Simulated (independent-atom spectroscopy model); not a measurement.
Simulated: specular X-ray reflectivity by Parratt recursion with Névot-Croce roughness and Henke factors; no beam divergence or background; θ is the grazing angle of incidence, not 2θ. Photon energy 8047.8 eV (λ = 1.5406 Å).

Question: A film of In lies on Al₂O₃ (density 3.95 g/cm³, roughness 0.43 nm). What thickness, density and surface roughness give this curve?

(θ (°), log₁₀ R): (0.080, -0.02), (0.110, -0.03), (0.140, -0.04), (0.170, -0.05), (0.200, -0.06), (0.230, -0.08), (0.260, -0.10), (0.290, -0.14), (0.320, -0.21), (0.350, -0.44), (0.380, -0.88), (0.410, -1.01), (0.440, -1.49), (0.470, -1.50), (0.500, -1.56), (0.530, -1.98), (0.560, -2.13), (0.590, -1.98), (0.620, -2.16), (0.650, -2.63), (0.680, -2.59), (0.710, -2.42), (0.740, -2.60), (0.770, -3.10), (0.800, -3.08), (0.830, -2.84), (0.860, -2.95), (0.890, -3.44), (0.920, -3.64), (0.950, -3.26), (0.980, -3.25), (1.010, -3.65), (1.040, -4.24), (1.070, -3.75), (1.100, -3.58), (1.130, -3.81), (1.160, -4.58), (1.190, -4.38), (1.220, -3.95), (1.250, -4.01)

Answer: The curve was made with thickness 31.7 nm, density 6.6 g/cm³ and roughness 0.86 nm. In a fit the fringe spacing fixes the thickness, the fringe contrast, and the critical angle where the film's is the higher one, the density, and the decay at high angle the roughness. Three successive clear minima on this grid, from 0.92° to 1.16°, give λ/(2Δsin θ) ≈ 37 nm without a refraction correction.
